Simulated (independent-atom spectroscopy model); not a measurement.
**X-ray reflectivity of Cr / MgO**

Model calculation of the specular X-ray reflectivity by Parratt recursion with Névot-Croce roughness and Henke factors; no beam divergence or background; θ is the grazing angle of incidence, not 2θ. Photon energy 8047.8 eV; layers from the top.

```tsv
layer	density (g/cm³)	thickness (nm)	roughness of its top (nm)
Cr	6.98	2.77	0.38
MgO	3.58	substrate	0.61
```

(θ (°), log₁₀ R): (0.100, -0.02), (0.150, -0.04), (0.200, -0.06), (0.250, -0.09), (0.300, -0.61), (0.350, -0.95), (0.400, -1.16), (0.450, -1.34), (0.500, -1.49), (0.550, -1.63), (0.600, -1.76), (0.650, -1.89), (0.700, -2.01), (0.750, -2.13), (0.800, -2.25), (0.850, -2.37), (0.900, -2.49), (0.950, -2.61), (1.000, -2.74), (1.050, -2.87), (1.100, -3.00), (1.150, -3.13), (1.200, -3.27), (1.250, -3.41), (1.300, -3.55), (1.350, -3.69), (1.400, -3.83), (1.450, -3.96), (1.500, -4.09), (1.550, -4.20), (1.600, -4.29), (1.650, -4.37), (1.700, -4.43), (1.750, -4.48), (1.800, -4.52), (1.850, -4.55), (1.900, -4.58), (1.950, -4.61), (2.000, -4.65), (2.050, -4.69)

The reflectivity stays below one half from 0.3° on. Away from its ends the grid shows no minima deeper than 0.02 in log₁₀ R, and log₁₀ R is -4.7 at 2.05°.
